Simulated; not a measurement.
Relaxed Cu₃Au (Cu3Au type):

```yaml
crystal:
  lattice:
    - [7.56101, 0.00000, 0.00000]
    - [3.78050, 3.78050, 0.00000]
    - [0.00000, 0.00000, 3.78050]
  atoms:
    - { symbol: Cu, position: [0.75000, 0.50000, 0.50000] }
    - { symbol: Cu, position: [0.25000, 0.50000, 0.50000] }
    - { symbol: Cu, position: [0.00000, 0.50000, 0.00000] }
    - { symbol: Cu, position: [0.50000, 0.50000, 0.00000] }
    - { symbol: Cu, position: [0.25000, 0.00000, 0.50000] }
    - { symbol: Cu, position: [0.75000, 0.00000, 0.50000] }
    - { symbol: Au, position: [0.00000, 0.00000, 0.00000] }
    - { symbol: Au, position: [0.50000, 0.00000, 0.00000] }
```

The atoms are displaced by Q × the pattern below (from a DFPT mode at M = (0.5, 0.5, 0.0), largest move 1; Q in Å), at fixed cell. It is one choice among 2 degenerate patterns. (q is in reciprocal vectors of the primitive cell; the cell shown is doubled to hold the pattern.)

```
atom       x       y      z
----  ------  ------  -----
Cu3   -0.996   0.000  0.000
Cu4    0.996   0.000  0.000
Au7    0.000  -1.000  0.000
Au8    0.000   1.000  0.000
```

Atoms not listed stay in place.

The numbers are results of PBE (plane waves to 420 eV, PAW, scalar-relativistic), not measurements. k mesh 12×12×12 (Γ-centred), Fermi-Dirac smearing 0.05 eV. The energy includes the smearing's −TS. With partly filled bands, energies and forces of such displacements shift with the k mesh and the smearing. Cu3Au is run without spin polarisation. Cu3Au was relaxed with its symmetry unable to fall. Spin-orbit coupling is left out, though Au is heavy. The zero of ΔE is the undisplaced structure. The last digit holds for this mesh only.

```tsv
Q (Å)	ΔE (meV/cell)
-0.180	withheld
-0.150	130.7
-0.120	83.5
-0.090	46.9
-0.060	20.8
-0.030	5.2
0.000	0.0
0.030	5.2
0.060	20.8
0.090	46.9
0.120	83.5
0.150	130.7
0.180	withheld
```

Problem. Fit an even polynomial form (powers 2, 4) to the given rows and predict ΔE at Q = 0.180.

Solution. Least squares on the 11 given rows: ΔE = (5779)·Q² + (1352)·Q⁴, in meV/cell with Q in Å; root-mean-square residual 0.01 meV/cell. At 0.180 the fit gives 188.7 meV/cell; the calculation gives 188.7 meV/cell, the same to the digits shown. The quadratic term alone would give 187.2 meV/cell.

(For displaced atoms, the force is minus the slope of the energy, and its curvature is a force constant, which sets phonon frequencies.)
